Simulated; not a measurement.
An unnamed-code run. Input:

Unnamed-code input:
```yaml
crystal:
  lattice:
    - [5.6767893875, 0.0, 0.0]
    - [0.0, 6.4969450774, 0.0]
    - [0.0, 0.0, 3.3934674605]
  atoms:
    - { symbol: Fe, position: [0.0, 0.0, 0.0] }
    - { symbol: Fe, position: [0.5, 0.5, 0.5] }
    - { symbol: Sb, position: [0.1998824459, 0.3571107462, 0.0] }
    - { symbol: Sb, position: [0.8001175541, 0.6428892538, 0.0] }
    - { symbol: Sb, position: [0.6998824459, 0.1428892538, 0.5] }
    - { symbol: Sb, position: [0.3001175541, 0.8571107462, 0.5] }
kpoints:
  mp_grid: { grid: [7, 7, 12] }
  band_path:
    path:
      - [[0.0, 0.0, 0.0], [0.5, 0.0, 0.0], [0.5, 0.5, 0.0], [0.0, 0.5, 0.0], [0.0, 0.0, 0.0], [0.0, 0.0, 0.5], [0.5, 0.0, 0.5], [0.5, 0.5, 0.5], [0.0, 0.5, 0.5], [0.0, 0.0, 0.5]]  # Γ-X-S-Y-Γ-Z-U-R-T-Z
      - [[0.5, 0.0, 0.0], [0.5, 0.0, 0.5]]  # X-U
      - [[0.0, 0.5, 0.0], [0.0, 0.5, 0.5]]  # Y-T
      - [[0.5, 0.5, 0.0], [0.5, 0.5, 0.5]]  # S-R
    npoints: 9
hamiltonian:
  xc: r2scan
  pseudopotentials: { kind: paw }
magnetization: { spin_polarized: true }
scf:
  n_extra_bands: 14
  convergence: { dr2_threshold: 0.0000000001 }
  occupations: { method: gaussian, width: 0.05 }
checkpoint: { write: metal.run }
output:
  forces: true
  stress: true
  eigenvalues: true
  cutoff_correction: 700 eV
  dos:
    e_range: [-15.0, 12.0]
    de: 0.05
    nscf_kmesh: { grid: [11, 10, 18] }
    projected: { site_lists: { cell: [Fe, Sb] } }
```

Output (shortened):

```
Pseudopotentials: kind: paw
Pseudopotential: Fe, paw, valence charge 16
Pseudopotential: Sb, paw, valence charge 15
Functional definition: r2SCAN
Crystal: 6 atoms, lattice volume = 125.157 Å³
Basis set: ecut = 500 eV, 3155 PW (Γ), exchange–correlation on 180×192×100 points (64 copies of the dense FFT grid, shifted against one another)
Bands: 60, of which v1, the nominal top of the filled ones, is band 46 counted from 1 (45 counted from 0)
Symmetry: 8 space group operations
Space group: Pnnm (ITA 58), of the structure as read, at distance tolerance 5.0e-5 Å
k-points: 112 of 588
PAW frozen core: Fe, regenerated for the run's functional
PAW frozen core: Sb, regenerated for the run's functional
Initial density: superposition of atomic densities (chi_scale 0.1, normalization cell)
Initial wavefunctions: pseudopotential atomic-orbital guess
Eigensolver: davidson
Functional: x = r2scan, c = r2scan; τ floored in thin density (d = 2e-4 eV/Å³)
SCF iter   1: F=—  HF=-34964.096759 eV  |F-HF|=—  |Δ(HF+E_count)|=         —  Δρ=2.23e-2 (↑2.21e-2 ↓2.23e-2)  dr2=2.91e0  dr2_τ=2.64e-2  dr2_m=2.02e-1  M=2.506 μB ∫|m|=3.795 μB  β_m=1.00  ethr=3.10e-3  ⟨swp⟩=7.1  Hψ=53279  notcnv=0  defer=208
Mixer restart at iter 1: flushing history
all-band conjugate gradients solve this SCF's bands
preconditioner: auto → Kerker (q_TF=auto, 2.592 Å⁻¹)
spin=Collinear: Kerker preconditioning applied to the charge; magnetization (m = ρ↑ − ρ↓) channel mixes plain (no charge-response kernel on spin).
SCF iter   2: F=—  HF=-34965.773398 eV  |F-HF|=—  |Δ(HF+E_count)|=    1.68e0  Δρ=1.75e-2 (↑1.55e-2 ↓1.75e-2)  dr2=2.63e0  dr2_τ=2.77e-3  dr2_m=1.47e-2  M=2.492 μB ∫|m|=3.841 μB  β_m=1.00  ethr=3.10e-3  ⟨swp⟩=2.0  Hψ=17074  notcnv=0  defer=1410  κ⁻¹=1.0e0(r=1)
SCF iter   3: F=—  HF=-34967.168068 eV  |F-HF|=—  |Δ(HF+E_count)|=    1.39e0  Δρ=1.39e-2 (↑1.23e-2 ↓1.39e-2)  dr2=1.85e0  dr2_τ=1.75e-3  dr2_m=3.43e-3  M=2.452 μB ∫|m|=3.818 μB  β_m=1.00  ethr=2.86e-3  ⟨swp⟩=2.0  Hψ=15195  notcnv=0  defer=1411  κ⁻¹=2.7e-1(r=2)…
SCF iter   4: F=—  HF=-34966.338580 eV  |F-HF|=—  |Δ(HF+E_count)|=   8.29e-1  Δρ=9.16e-3 (↑8.02e-3 ↓9.16e-3)  dr2=1.22e-1  dr2_τ=3.51e-3  dr2_m=2.61e-2  M=2.407 μB ∫|m|=3.695 μB  β_m=1.00  ethr=2.02e-3  ⟨swp⟩=3.0  Hψ=28799  notcnv=0  defer=1381  κ⁻¹=3.8e-3(r=3)
SCF iter   5: F=—  HF=-34967.202475 eV  |F-HF|=—  |Δ(HF+E_count)|=         —  Δρ=5.78e-3 (↑5.78e-3 ↓4.30e-3)  dr2=6.61e-2  dr2_τ=1.16e-3  dr2_m=2.29e-3  M=2.399 μB ∫|m|=3.668 μB  β_m=1.00  ethr=1.32e-4  ⟨swp⟩=2.9  Hψ=28346  notcnv=0  defer=1433
Mixer restart at iter 5: flushing history
SCF iter   6: F=—  HF=-34967.432459 eV  |F-HF|=—  |Δ(HF+E_count)|=   2.30e-1  Δρ=4.80e-3 (↑4.00e-3 ↓4.80e-3)  dr2=6.14e-2  dr2_τ=9.09e-4  dr2_m=2.69e-4  M=2.407 μB ∫|m|=3.686 μB  β_m=1.00  ethr=7.18e-5  ⟨swp⟩=2.0  Hψ=17230  notcnv=0  defer=1433  κ⁻¹=1.0e0(r=1)…
SCF iter   7: F=—  HF=-34967.559738 eV  |F-HF|=—  |Δ(HF+E_count)|=   1.27e-1  Δρ=4.41e-3 (↑3.38e-3 ↓4.41e-3)  dr2=5.61e-2  dr2_τ=6.74e-4  dr2_m=4.00e-4  M=2.416 μB ∫|m|=3.709 μB  β_m=1.00  ethr=6.67e-5  ⟨swp⟩=2.0  Hψ=16107  notcnv=0  defer=1433  κ⁻¹=4.8e-2(r=2)
SCF iter   8: F=—  HF=-34967.758164 eV  |F-HF|=—  |Δ(HF+E_count)|=   1.98e-1  Δρ=2.02e-3 (↑1.91e-3 ↓2.02e-3)  dr2=2.27e-2  dr2_τ=1.11e-4  dr2_m=2.14e-5  M=2.438 μB ∫|m|=3.788 μB  β_m=1.00  ethr=6.10e-5  ⟨swp⟩=2.1  Hψ=25250  notcnv=0  defer=1433  κ⁻¹=1.2e-2(r=3)
SCF iter  27: F=-34967.801285 eV  HF=-34967.801285 eV  |F-HF|=1.46e-11  |Δ(HF+E_count)|=  7.28e-12  Δρ=7.18e-8 (↑3.40e-8 ↓7.18e-8)  dr2=1.74e-11  dr2_τ=5.04e-14  dr2_m=4.36e-13  M=2.456 μB ∫|m|=3.835 μB  ethr=1.00e-12  ⟨swp⟩=9.9  Hψ=57312  notcnv=0
SCF 1 converged in 27 iterations: F = -34967.801285 eV  dr2 = 1.74e-11
Stability not checked (another_mixer)
NSCF: frozen V_eff on 112 k-points
NSCF: frozen V_eff on 360 k-points
WARN: pass on a band path, mesh or list of k-points …
SCF converged after 27 iterations
Magnetization: 2.4556 μB (47.2278 up, 44.7722 down)
Absolute magnetization: 3.8408 μB (∫|ρ↑−ρ↓|, with the PAW one-centre terms)
Spin contamination: 0.3069 ħ² per cell (⟨S²⟩ above its minimum at these occupations)
Per-site moments (μB) at R_I (Å): [(1.531944513091477, 1.0632050523367054), (1.5319445130914755, 1.0632050523367054), (-0.0615753491142892, 1.0632050523367056), (-0.06157534911428958, 1.0632050523367054), (-0.061575349114289565, 1.0632050523367054), (-0.061575349114289475, 1.0632050523367054)]
Free energy (F): -34967.801285 eV
Harris-Foulkes:  -34967.801285 eV  (|F-HF|=1.46e-11)
Internal energy: -34967.798314 eV  (E = F + TS)
E sigma→0 (E₀):  -34967.799800 eV
Entropy (-TS):   -0.002971 eV (-0.495 meV/atom)
Estimated correction to a cutoff of 700 eV: -0.005761 eV
Fermi energy:    13.165869 eV
--- Per-component energies (eV) ---
  E_band       = -1145.148832
  E_kinetic    = 1535.220149
  E_local      = -11253.045616  (includes V_loc(G=0)·N_el)
  E_nonlocal   = 1900.329952
  E_hartree    = 5024.866802
  E_xc         = -737.477991
  E_vxc        = -749.374498  (∫ρ·V_xc dr)
  E_paw        = -21170.842783  (= ΣΔE_a)
  E_vpaw       = -2679.724456  (= ΣTr[D̂ρ^β])
  E_aug_tail   = 0.000532  (compensation charges beyond the density's cutoff)
  E_vtau       = 51.711856  (kinetic-family band-sum trace: ∫τ·v_τ [+ j·A + Jᵃ·Aᵃ] dr)
  E_ewald      = -10268.294558
  E_core_change = 1.445198  (= ΣΔE_core)
  E_smearing   = -0.002971  (= −TS)
  E_closure    = 0.000000  (closes the sum)
  Σ components = -34967.801285   (vs F -34967.801285, Δ=0.00e0)
  [band-id]    e_kinetic+e_local+e_nonlocal+2·e_hartree+e_vxc+e_vpaw+e_augmentation_tail+e_vtau = -1145.148477   (vs E_band -1145.148832, Δ=3.55e-4)
--- Forces (eV/Å), atoms counted from 1 ---
  atom   1  Fe     0.00000000     0.00000000     0.00000000
  atom   2  Fe     0.00000000     0.00000000     0.00000000
  atom   3  Sb    -0.00047955    -0.00019631     0.00000000
  atom   4  Sb     0.00047955     0.00019631     0.00000000
  atom   5  Sb    -0.00047955     0.00019631     0.00000000
  atom   6  Sb     0.00047955    -0.00019631     0.00000000
  max |Σ_I F_I| component: 0.00e0 eV/Å
--- Stress (GPa, compression-positive) ---
        0.004142       0.000000       0.000000
        0.000000      -0.003638       0.000000
        0.000000       0.000000       0.002434
  P = ⅓ Tr σ = 0.0010 GPa (0.010 kbar)
  The stress holds the Pulay correction. Without it, at fixed plane waves, as pw.x and ABINIT print it: P = -0.0501 GPa
  The stress includes an estimate of the error left by incomplete SCF convergence (largest component -0.0001 GPa).
--- Band table (eV; the first three rows and the last of 224) ---
  k-point 0 ↑: bands = ["-77.9798", "-77.9797", "-42.8762", "-42.8762", "-42.6785", "-42.6784", "-42.5947", "-42.5947", "-16.6698", "-16.6597", "-16.5927", "-16.5675", "-16.5597", "-16.5544", "-16.5434", "-16.5310", "-16.5175", "-16.5033", "-16.5009", "-16.4959", "-16.4906", "-16.4895", "-16.4774", "-16.4739", "-16.4678", "-16.4538", "-16.4501", "-16.4275", "0.1581", "3.0971", "3.4380", "4.0360", "6.9324", "8.1475", "9.3815", "9.5797", "10.1008", "10.3496", "10.4413", "10.8629", "10.9005", "11.0516", "11.1643", "11.4557", "11.5654", "11.5899", "13.3582", "13.7677", "16.8456", "16.8980", "17.2009", "18.0403", "18.0686", "18.4999", "19.1640", "19.2183", "21.5916", "21.8775", "21.9302", "21.9440"]
  k-point 1 ↑: bands = ["-77.9798", "-77.9797", "-42.8762", "-42.8761", "-42.6791", "-42.6790", "-42.5946", "-42.5946", "-16.6667", "-16.6572", "-16.5940", "-16.5698", "-16.5552", "-16.5501", "-16.5440", "-16.5327", "-16.5163", "-16.5012", "-16.5008", "-16.4946", "-16.4913", "-16.4912", "-16.4788", "-16.4729", "-16.4704", "-16.4534", "-16.4489", "-16.4275", "0.2505", "3.1657", "3.5135", "4.1017", "7.0337", "8.2124", "9.4361", "9.5535", "10.1288", "10.2882", "10.3678", "10.9721", "10.9737", "11.0428", "11.1531", "11.4298", "11.5225", "11.5685", "12.9515", "13.5946", "16.0209", "16.6808", "17.0843", "17.5631", "17.7532", "18.1100", "19.3443", "20.0801", "20.2957", "22.1207", "22.7375", "22.7864"]
  k-point 2 ↑: bands = ["-77.9797", "-77.9797", "-42.8760", "-42.8760", "-42.6805", "-42.6804", "-42.5945", "-42.5945", "-16.6587", "-16.6507", "-16.5972", "-16.5758", "-16.5472", "-16.5439", "-16.5371", "-16.5367", "-16.5133", "-16.5020", "-16.4966", "-16.4950", "-16.4940", "-16.4874", "-16.4824", "-16.4768", "-16.4700", "-16.4531", "-16.4457", "-16.4275", "0.5258", "3.3579", "3.7356", "4.2927", "7.3330", "8.3876", "9.4794", "9.5833", "9.9876", "10.2026", "10.2476", "11.0002", "11.1134", "11.1347", "11.1626", "11.3270", "11.4266", "11.5143", "12.0255", "13.5832", "14.7308", "15.4696", "16.0190", "16.9596", "17.6106", "18.1501", "18.7845", "19.6161", "21.2229", "21.7865", "22.2878", "22.6182"]
  k-point 111 ↓: bands = ["-75.6963", "-75.6963", "-40.6117", "-40.6117", "-40.4387", "-40.4387", "-40.3653", "-40.3653", "-16.6401", "-16.6398", "-16.6172", "-16.6169", "-16.5758", "-16.5752", "-16.5418", "-16.5416", "-16.5293", "-16.5290", "-16.5206", "-16.5186", "-16.4980", "-16.4979", "-16.4791", "-16.4783", "-16.4684", "-16.4681", "-16.4608", "-16.4605", "3.4461", "3.4531", "4.6450", "4.6673", "7.4015", "7.4920", "7.8547", "7.9079", "10.8928", "10.8993", "10.9685", "10.9798", "11.7755", "11.9464", "12.6532", "12.6937", "13.0707", "13.1610", "14.6268", "14.6491", "15.3597", "15.4836", "15.7637", "16.0870", "16.6007", "16.9001", "18.5118", "18.6900", "19.0810", "19.0977", "20.1124", "20.2878"]
  band table: 60 of 60 bands, residual norms ≤ 1.0e-3 eV
```

Cost: very roughly 18 core-minutes on shared cores.

The first step of the workflow began from a Materials Project structure, measured or hypothetical; the Crystallography Open Database files this formula in space group No. 58, but the cells were not matched. Its standing as an ambient phase is unchecked. The r²SCAN relaxation kept the symmetry of its start; whether a distortion lowers the energy is not shown. The run started spin-polarised, from site moments not shown in the input. The final state is ferromagnetic, the only order run, not a proven ground state. Other orbital occupations within this spin state were not tried. For itinerant 3d metals, meta-GGAs of the SCAN family and hybrids are commonly reported to give too large moments. Spin–orbit coupling is left out wherever it is not named.

Potentials: the later of the program's two PAW sets.

The unnamed code is a plane-wave DFT program.
